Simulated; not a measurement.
A starting guess for Si₂Ru:

```xyz
3
Lattice="-1.5541 1.5541 3.8037 1.5541 -1.5541 3.8037 1.5541 1.5541 -3.8037" Properties=species:S:1:pos:R:3 pbc="T T T"
Ru     0.0000     0.0000     0.0000
Si     0.0000     0.0000     2.5508
Si     0.0000     0.0000     5.0567
```

### Question
What pressure and largest force component does PBE in a plane-wave PAW code find here?

### Answer
18.4 GPa and 0.21 eV/Å.

### Question
Cell and atoms are relaxed under the start's symmetry. What changes?

### Answer
The volume grows by 8.4 % and the energy changes by -64 meV/atom; space group I4/mmm. Structure at the end of this first relaxation, on a coarse k-mesh:
```xyz
3
Lattice="-1.6196 1.6196 3.7968 1.6196 -1.6196 3.7968 1.6196 1.6196 -3.7968" Properties=species:S:1:pos:R:3 pbc="T T T"
Ru     0.0000     0.0000     0.0000
Si     0.0000     0.0000     2.5479
Si     0.0000     0.0000     5.0457
```

A made-up cell: these elements were put on the sites of a structure type; neither database checked (COD, Materials Project) lists it. Its standing as an ambient phase is unchecked. The cell was relaxed with PBE under the symmetry of its start; its stability against distortions is not shown here. No spin polarisation was allowed.

Potentials: the later of the program's two PAW sets.
